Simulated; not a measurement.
### Question
Each is relaxed and computed with DFT-PBEsol with PAW potentials. Which is the only metal?
A) MgCu2SiS4, Pmn2_1 (Pearson symbol oP16)
B) SiO2, P4_2/nmc (Si on 2a, O on 4d)
C) Si2Mo, Fddd (Si on 16f, Mo on 8a)
D) CsAlMo2O8, P-3m1 (Pearson symbol hP12)

### Answer
C, Si2Mo, Fddd (Si on 16f, Mo on 8a). Si2Mo: metal; SiO2: gap 5.03 eV (indirect); MgCu2SiS4: gap 1.73 eV (direct); CsAlMo2O8: gap 3.96 eV. Constructed cells (a structure type filled with these elements, in neither database checked): Si2Mo, Fddd (Si on 16f, Mo on 8a); SiO2, P4_2/nmc (Si on 2a, O on 4d). Not the usual ambient phase: Si2Mo, Fddd (Si on 16f, Mo on 8a); SiO2, P4_2/nmc (Si on 2a, O on 4d). Standing as an ambient phase not checked: MgCu2SiS4, Pmn2_1 (Pearson symbol oP16); CsAlMo2O8, P-3m1 (Pearson symbol hP12). All cells were relaxed under the symmetry of their starts (and spin orders); stability against distortions was not tested throughout. Rows with no word on spin ran without spin polarisation. Scalar-relativistic: spin–orbit coupling is off unless named, which matters more the heavier the elements.

Potentials: the later of the program's two PAW sets.
